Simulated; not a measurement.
## Data sheet: ErCu (DFT)

ErCu:
```
ErCu
1.0
    3.41267     0.00000     0.00000
    0.00000     3.41267     0.00000
    0.00000     0.00000     3.41267
Cu Er
1 1
Cartesian
  0.00000   0.00000   0.00000
  1.70633   1.70633   1.70633
```
Starting moments (μB, in the order of the atoms Cu Er): 0.0 2.9.

Space group Pm-3m (No. 221), CsCl type; conventional cell a = b = c = 3.4127 Å, α = β = γ = 90.00°.

Method: the unnamed program at the r²SCAN level (PAW). The cell and atoms are relaxed at this level. Other levels are named where they apply.

### Cell and energy

* **Volume per atom**: 19.87 Å³
* **Density**: 9.64 g/cm³

### Electronic structure

- Electronic character: metallic (no gap)
- Density of states at the Fermi level: 0.74 states/eV per atom (mean over ±0.08 eV)

### Magnetism

- Magnetic order: ferromagnetic
- Net moment (spin only; the large orbital moment of Er's 4f shell is not included): 1.48 μB per atom

The workflow started from an entry of the Crystallography Open Database (COD). Whether it is the stable phase at ambient conditions was not checked. The r²SCAN relaxation kept the symmetry of its start; whether a distortion lowers the energy is not shown. Magnetic state: ferromagnetic, the only order run, not a proven ground state. The 4f shell is in the valence, and the state reached may lie above the lowest one. Other orbital occupations within this spin state were not tried. No Hubbard U is applied. Spin–orbit coupling is left out wherever it is not named.

Potentials: the later of the program's two PAW sets.
